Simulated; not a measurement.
This cell of Cu3N (ReO3 type, space group Pm-3m) is off equilibrium:

```yaml
crystal:
  lattice:
    - [7.65373, 0.00000, 0.00000]
    - [3.82686, 3.82686, 0.00000]
    - [3.82686, 0.00000, 3.82686]
  atoms:
    - { symbol: N, position: [0.00000, 0.00000, 0.00000] }
    - { symbol: N, position: [0.50000, 0.00000, 0.00000] }
    - { symbol: Cu, position: [0.22561, 0.00000, 0.00000] }
    - { symbol: Cu, position: [0.77439, 0.00000, 0.00000] }
    - { symbol: Cu, position: [0.77439, 0.00000, 0.45122] }
    - { symbol: Cu, position: [0.22561, 0.00000, 0.54878] }
    - { symbol: Cu, position: [0.77439, 0.45122, 0.00000] }
    - { symbol: Cu, position: [0.22561, 0.54878, 0.00000] }
```

The numbers are results of PBE (plane waves to 420 eV, PAW, scalar-relativistic), not measurements. k mesh 9×9×9 (Γ-centred), Fermi-Dirac smearing 0.05 eV. Compression counts positive. Cu3N is run without spin polarisation. Cu3N was relaxed with its symmetry unable to fall.

Task: What forces act on the atoms (eV/Å, Cartesian)?

Result: 
| atom | Fx | Fy | Fz |
|---|---|---|---|
| N1 | 0.000 | 0.000 | 0.000 |
| N2 | 0.000 | 0.000 | 0.000 |
| Cu3 | 5.902 | 0.000 | 0.000 |
| Cu4 | -5.902 | 0.000 | 0.000 |
| Cu5 | 0.000 | 0.000 | 5.902 |
| Cu6 | 0.000 | 0.000 | -5.902 |
| Cu7 | 0.000 | 5.902 | 0.000 |
| Cu8 | 0.000 | -5.902 | 0.000 |

Task: Give the stress tensor in GPa and the pressure.

Result: 
```
   13.5      0.0      0.0
    0.0     13.5      0.0
    0.0      0.0     13.5
```
The pressure, a third of the trace, is 13.5 GPa.

(For displaced atoms, the force is minus the slope of the energy, and its curvature is a force constant, which sets phonon frequencies.)
